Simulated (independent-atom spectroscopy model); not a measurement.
Model calculation of the angle-resolved photoelectron peak ratio of a uniform film on a substrate, with effective attenuation lengths from TPP-2M inelastic mean free paths (nominal band gaps) corrected for elastic scattering by the single-scattering albedo, Dirac-Hartree-Slater cross sections, magic-angle geometry in the dipole approximation. Angles are from the surface normal. Film WO₃ (6.32 g/cm³) on Si (2.33 g/cm³), photon energy 1486.7 eV, peaks W 4d5/2 (film) and Si 2s (substrate).

Attenuation lengths: 1.87 nm for the film peak in the film, 1.99 nm for the substrate peak in the film and 2.75 nm in the substrate.

Question: The model is R = R∞·[1 − exp(−d/(L_f cos θ))]/exp(−d/(L_s cos θ)), with L_f and L_s the lengths of the film and substrate peaks in the film, and R∞ = 2.256 the ratio of the two bulk signals. How thick is the film?

```csv
emission angle (°),film/substrate ratio
0,2.90
10,2.97
20,3.18
30,3.59
40,4.34
45,4.95
50,5.81
55,7.12
```

Answer: d = 1.6 nm. At normal emission 1 − exp(−d/L_f) = 0.575 and exp(−d/L_s) = 0.447, which gives R ≈ 2.90.
